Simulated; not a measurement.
## Property card for ZrO2

ZrO$_{2}$:
```
CELL_PARAMETERS angstrom
      5.18927     0.00000     0.00000
      0.00000     5.24175     0.00000
     -0.90378     0.00000     5.30262
ATOMIC_POSITIONS crystal
  Zr 0.72429 0.95615 0.78985
  Zr 0.27571 0.04385 0.21015
  Zr 0.27571 0.45615 0.71015
  Zr 0.72429 0.54385 0.28985
  O  0.06488 0.17384 0.85019
  O  0.93512 0.82616 0.14981
  O  0.93512 0.67384 0.64981
  O  0.06488 0.32616 0.35019
  O  0.54892 0.25674 0.02471
  O  0.45108 0.74326 0.97529
  O  0.45108 0.75674 0.47529
  O  0.54892 0.24326 0.52471
```

Space group P2_1/c (No. 14); conventional cell a = 5.189 Å, b = 5.242 Å, c = 5.379 Å, α = 90.00°, β = 99.67°, γ = 90.00°.

Method: DFT-PBE with PAW potentials. Geometry: relaxed at this level of theory. Other levels are named where they apply.

### Cell and energy

```
Item                                                           Value
-----------------------------------------------------  -------------
Volume per atom                                             12.02 Å³
Density                                                   5.67 g/cm³
Formation energy from the elements (no fitted shifts)  -3.40 eV/atom
```

### Electronic structure

```
Property                                                                                                      Result
--------------------------------------------  ----------------------------------------------------------------------
Band gap                                                                                          3.66 eV (indirect)
Valence-band maximum                                                                                            at Γ
Conduction-band minimum                       at Y2 (k = 0.500, 0.000, 0.000 in fractions of the reciprocal vectors)
Smallest direct gap on the standard path                                                                     3.72 eV
Hole effective mass                                                                    2.8 along y, 1.4 along z (mₑ)
Hole effective mass with spin–orbit coupling                                           2.8 along y, 1.4 along z (mₑ)
Gap with spin–orbit coupling                                                                                 3.66 eV
```

The cell was relaxed with PBE under the symmetry of its start. The run is not spin-polarised. The references are the lowest solids computed at this level, not always the standard phases (solids in place of the gases). Scalar-relativistic: spin–orbit coupling is off unless named, which matters more the heavier the elements.

Potentials: the earlier of the program's two PAW sets.
